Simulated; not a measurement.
**Question.** SnRu3C (anti-perovskite, space group No. 221) is relaxed with plane-wave PAW PBE. What lattice parameters of the conventional cell result?

**Answer.** a = 4.091 Å.

**Question.** Is it a metal or does it have a gap at this level?

**Answer.** No gap at this level.

Space group Pm-3m (anti-perovskite). The start of the workflow was typed in or built on a structure type; neither database checked (COD, Materials Project) lists it. Its standing as an ambient phase is unchecked. The PBE relaxation kept the symmetry of its start; whether a distortion lowers the energy is not shown. The run is not spin-polarised. Spin–orbit coupling is left out wherever it is not named.

Potentials: the earlier of the program's two PAW sets.
